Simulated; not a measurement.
BaN₂:
```yaml
crystal:
  lattice:
    - [3.51984, 2.17514, 0.00000]
    - [-3.51984, 2.17514, 0.00000]
    - [-1.83236, 0.00000, 6.95629]
  atoms:
    - { symbol: Ba, position: [0.79615, 0.79615, 0.75000] }
    - { symbol: Ba, position: [0.20385, 0.20385, 0.25000] }
    - { symbol: N, position: [0.15277, 0.55717, 0.54541] }
    - { symbol: N, position: [0.84723, 0.44283, 0.45459] }
    - { symbol: N, position: [0.55717, 0.15277, 0.95459] }
    - { symbol: N, position: [0.44283, 0.84723, 0.04541] }
```

Relaxed with PBEsol. Special points in fractions of this cell's reciprocal vectors: Γ (0.000, 0.000, 0.000); C (0.352, 0.352, 0.000); C2 (-0.352, 0.648, 0.000); Y2 (-0.500, 0.500, 0.000); M2 (-0.500, 0.500, 0.500); D (-0.327, 0.673, 0.500); D2 (0.327, 0.327, 0.500); A (0.000, 0.000, 0.500); L2 (0.000, 0.500, 0.500); V2 (0.000, 0.500, 0.000).

Q: List the band energies nearest the Fermi level at these points for PBEsol (plane waves, PAW).

A: In eV from the Fermi level; about four levels below and three above (degenerate sets whole), none deeper than 8.9 eV; points with the same levels are listed once.

| k | below | above |
|---|---|---|
| Γ | -5.87 -0.78 -0.77 -0.51 | 0.39 2.56 3.01 |
| C | -5.95 -5.64 -5.52 -1.11 | 0.11 0.25 0.92 |
| Y2 | -6.17 -5.85 -5.56 -2.39 | 0.25 0.96 0.99 |
| M2 | -5.56 -5.56 -1.34 -1.34 | 0.92 0.92 3.84 3.84 |
| D | -5.69 -5.69 -0.16 -0.16 | 0.06 0.06 3.45 3.45 |
| A | -0.56 -0.56 -0.35 -0.35 | 2.35 2.35 3.53 3.53 |
| L2 | -6.25 -6.00 -5.44 -1.75 | 0.36 0.99 1.26 |
| V2 | -6.52 -5.72 -5.48 -1.37 | 0.69 0.81 1.00 |

Space group C2/c. The workflow started from a Materials Project entry (that database holds measured and hypothetical structures alike); the Crystallography Open Database copy checked does not list it. Whether it is the stable phase at ambient conditions was not checked. The cell was relaxed with PBEsol under the symmetry of its start; whether a distortion lowers the energy is not shown. Scalar-relativistic: spin–orbit coupling is off unless named, which matters more the heavier the elements.

Potentials: the later of the program's two PAW sets.
